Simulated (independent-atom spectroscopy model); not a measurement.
Peak areas are calculated for a homogeneous solid (computed cross sections, dipole angular factors, TPP-2M paths, tabulated binding energies of the elements, no chemical shifts). The TPP-2M gap parameter is set to 0, which shortens the paths if the solid is an insulator. Listed are full shells bound by more than 14 eV, with kinetic energy above 150 eV and area above 1 % of the strongest (a doublet is listed only if both partners pass the cuts on binding and kinetic energy, and then whole if its stronger partner passes 1 %); Auger lines and the 2s levels of N, O and F are left out, and shallow levels are bands in real solids. Conditions: photon energy 1486.7 eV, 45° between source and analyser; density 5.39 g/cm³.

**Question.** Every element of the compound shows at least one peak. Which elements are present, and in what ratio?

```
binding energy (eV)  relative intensity
               48.9                17.9
               50.6                12.4
               52.7                 6.0
               91.3                 2.4
              123.0                22.3
              186.0                 5.9
              619.3               100.0
              630.8                68.5
              706.8                23.8
              719.9                12.2
              844.6                 8.3
              875.0                40.8
              931.0                18.2
             1072.0                 9.8
```

In this model the signal per atom, relative to the largest, is 1.00 for the peak at 619.3, 0.477 for the peak at 706.8.

**Answer.** FeI₂. Assignments: 48.9 I 4d5/2, 50.6 I 4d3/2, 52.7 Fe 3p, 91.3 Fe 3s, 123.0 I 4p, 186.0 I 4s, 619.3 I 3d5/2, 630.8 I 3d3/2, 706.8 Fe 2p3/2, 719.9 Fe 2p1/2, 844.6 Fe 2s, 875.0 I 3p3/2, 931.0 I 3p1/2, 1072.0 I 3s. Intensity over signal per atom gives I 100.0/1.00 ≈ 100, Fe 23.8/0.477 ≈ 50, in the ratio 2 : 1.
